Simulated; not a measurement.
## Fields on a plane of InI (space group Cmcm)

```
InI
1.0
    2.43901    -6.44160     0.00000
    2.43901     6.44160     0.00000
    0.00000     0.00000     4.81725
In I
2 2
Direct
  0.39661   0.60339   0.75000
  0.60339   0.39661   0.25000
  0.14677   0.85323   0.75000
  0.85323   0.14677   0.25000
```

The slice is a (130) plane (indices of the conventional cell) through the point (0.397, 0.603, 0.750) (fractional), spanned by u = [001] and v = [210] in vectors of this cell: u (4.82 Å) and v (9.75 Å, at 90° to u). It covers one period; positions are fractions (u, v).

Atoms on it: In at (0.00, 0.00). Other atoms lie within 1 Å of the plane.

Computed with r2SCAN (plane waves to 500 eV, PAW, scalar-relativistic). k mesh 7×7×7. Near the nuclei the fields are pseudised (PAW); where an atom keeps semicore shells as valence, they peak there. InI was relaxed with its symmetry unable to fall. Spin-orbit coupling is left out, though I is heavy.

```
|99887755332211111111112233557788|
|88776644332211111111112233446677|
|55554433222222222222222222334455|
|33333322222233333333332222223333|
|22222222223333444444333322222222|
|11111122223344444444443322221111|
|00111122223344445544443322221111|
|00001111223344444444443322111100|
|00000011223344444444443322110000|
|00000011223333444444333322110000|
|00000011112233333333332211110000|
|00000011112233333333332211110000|
|11111111112233333333332211111111|
|22222222222233333333332222222222|
|33333333222233333333332222333333|
|44444433332233333333332233334444|
|55555544333322222222223333445555|
|66665544333322222222223333445566|
|66665544332222111111222233445566|
|66665544332211110011112233445566|
|55555544332211000000112233445555|
|44444433221111000000111122334444|
|33333322221100000000001122223333|
|22222211111111111111111111112222|
|11111111111111111111111111111111|
|11111111111111111111111111111111|
|22222211111111112211111111112222|
|44333322221111111111111122223333|
|55554433222211111111112222334455|
|77776644332211111111112233446677|
|99887755332211111111112233557788|
|99998855442211110011112244558899|
```
Scale: ten equal steps from -1.92 (start of '0') to 1.11 (end of '9'), in the order '0123456789'. Values: log₁₀ of the valence density in e/Å³. The map has 16 points along u (two characters each, u = 0 at the left) and 32 along v (v = 0 in the bottom row). The scale is logarithmic, as a density can span decades between atoms and voids.

```
|xxxx22443322000000000022334422xx|
|22224433221100111111001122334422|
|44333322111122445544221111223333|
|22222211113366888888663311112222|
|11111111226688999999886622111111|
|00000011448899999999998844110000|
|00000011558899999999998855110000|
|00000011558899999999998855110000|
|00000011447799999999997744110000|
|00000000224466778877664422000000|
|00000000112233444444332211000000|
|00000000001111222222111100000000|
|22110000001122222222221100000011|
|66553311111122222222221111113355|
|99997744111122222222221111447799|
|99999977331111223322111133779999|
|88999999662211222222112266999999|
|88889999883311111111113388999988|
|77888899995511000000115599998888|
|88889999995511000000115599999988|
|88999999884400000000004488999999|
|99999988661100000000001166889999|
|99998855220000000000000022558899|
|55443311000000000000000000113344|
|00000000000000000000000000000000|
|00000000000000000000000000000000|
|33332211000000000000000000112233|
|44444433110000000000000011334444|
|44443344331100000000001133443344|
|22334433332200000000002233334433|
|xxxx22443322000000000022334422xx|
|xxxx22443322000000000022334422xx|
```
Scale: ten equal steps from 0.01 (start of '0') to 0.76 (end of '9'), in the order '0123456789'. Values: electron localisation function (ELF). The map has 16 points along u (two characters each, u = 0 at the left) and 32 along v (v = 0 in the bottom row). Points within 0.5 Å of a nucleus are blanked (x), as the pseudised field means little there.
